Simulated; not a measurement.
InSb (P6_3mc), relaxed with PBEsol (plane waves, PAW): a = 4.6025 Å, b = 4.6025 Å, c = 15.0925 Å, α = 90.00°, β = 90.00°, γ = 120.00°.

| Property | Result |
|---|---|
| ΔH_f (eV/atom) | -0.07 |
| B₀ by P(V) fit (GPa) | 42.6 |

The same phase is relaxed and computed with r²SCAN in the same code. What are the cell and these values now?

a = b = 4.629 Å, c = 15.183 Å, α = β = 90.00°, γ = 120.00°.

- ΔH_f (eV/atom) = -0.24
- B₀ by P(V) fit (GPa) = 43.3

Typed or built starts, not in the databases checked: InSb, P6_3mc (In on 2b, Sb on 2b, In on 2a, Sb on 2a). Not the usual ambient phase: InSb, P6_3mc (In on 2b, Sb on 2b, In on 2a, Sb on 2a). All cells were relaxed under the symmetry of their starts (and spin orders); stability against distortions was not tested throughout. Scalar-relativistic: spin–orbit coupling is off unless named, which matters more the heavier the elements.

Potentials: the later of the program's two PAW sets.

The program is a plane-wave DFT code.

Formation energies count from the lowest solids of the elements computed at the same level, not from gases.
